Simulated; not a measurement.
# AsC, a known structure type with other elements, at an estimated volume

```
C As
1.0
     0.00000    2.39774    2.39774
     2.39774    0.00000    2.39774
     2.39774    2.39774    0.00000
C As
1 1
Direct
  0.00000 0.00000 0.00000
  0.50000 0.50000 0.50000
```

Single point with PBEsol, no spin polarisation. Cutoff 420 eV, PAW datasets, 12×12×12 Γ-centred k mesh, cold filling (width 0.2889 eV).

- Formation energy: 1.67 eV an atom against the elements' usual phases (free molecules for gases, crystals otherwise, with no correction for O₂ or N₂), so at this geometry it isn't bound against them. Relaxing would lower it.
- Contacts: C–As at 2.40 Å: least valence density 0.41 e/Å³ and ELF 0.60 there. These are pseudo-fields; inside the PAW spheres they differ from the all-electron ones.
- Stress: The pressure is -24.9 GPa (compression positive), so with the atoms held at these fractions the cell would first shrink.
- Electronic structure: It is a metal, with about 0.69 states/eV a cell as the mean within 0.25 eV of the Fermi level, mostly C p (53 %) and As p (27 %).

Origin: a known structure type with other elements, at an estimated volume, so it need not be a known compound. Caveats: atoms or cell far from equilibrium; wide smearing.

Time and hardware: the run behind this (2 atoms in its input) took 12 s of wall time on one thread (processor not recorded). The program was a development build.
